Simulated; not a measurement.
PbI$_{2}$:
```cif
data_I2Pb
_chemical_formula_sum 'Pb1 I2'
_space_group_name_H-M_alt 'P 1'
_space_group_IT_number 1
_cell_length_a 4.59404
_cell_length_b 4.59404
_cell_length_c 7.12778
_cell_angle_alpha 90.000
_cell_angle_beta 90.000
_cell_angle_gamma 120.000
loop_
_space_group_symop_operation_xyz
  'x, y, z'
loop_
_atom_site_label
_atom_site_type_symbol
_atom_site_fract_x
_atom_site_fract_y
_atom_site_fract_z
_atom_site_occupancy
Pb1 Pb 0.00000 0.00000 0.00000 1
I1 I 0.33333 0.66667 0.26242 1
I2 I 0.66667 0.33333 0.73758 1
```

Relaxed with r²SCAN+D4. Plane-wave PAW r²SCAN+D4 gives a gap of 2.67 eV.

**Question.** What gap does HSE06 give on the same cell (PAW)?

**Answer.** 2.99 eV, 0.32 eV more. The hybrid was solved on a coarser mesh and at special points; its gap is the smallest among all of these.

| k | v1 r²SCAN+D4 | c1 r²SCAN+D4 | v1 HSE06 | c1 HSE06 |
|---|---|---|---|---|
| Γ | -0.72 | 2.88 | [?] | [?] |
| A | 0.00 | 2.67 | 0.00 | 2.99 |
| K | -0.61 | 4.62 | [?] | [?] |
| H | -0.09 | 3.79 | -0.10 | 4.15 |
| M | -0.38 | 3.30 | [?] | [?] |
| L | -0.67 | 3.62 | [?] | [?] |

**Question.** Top valence (v1) and lowest conduction level (c1) in eV from each method's valence maximum (which need not be a listed point): supply the withheld HSE06 values.

**Answer.** 
- Γ, v1 HSE06: -0.80
- Γ, c1 HSE06: 3.22
- K, v1 HSE06: -0.64
- K, c1 HSE06: 5.03
- L, v1 HSE06: -0.73
- L, c1 HSE06: 3.99
- M, v1 HSE06: -0.42
- M, c1 HSE06: 3.65

Cost on shared cores: the r²SCAN+D4 run (SCF on a 7×7×4 mesh, then bands and DOS) around 2.3 core-minutes (rough), the HSE06 run (SCF on 5×5×3, then a few points) about 6 core-minutes (a rough figure); the tasks are unlike.

Space group P-3m1 (CdI2 type). The r²SCAN+D4 relaxation kept the symmetry of its start; of distortions, only those at the zone centre were tested. Spin–orbit coupling is left out wherever it is not named.

Potentials: the later of the program's two PAW sets.
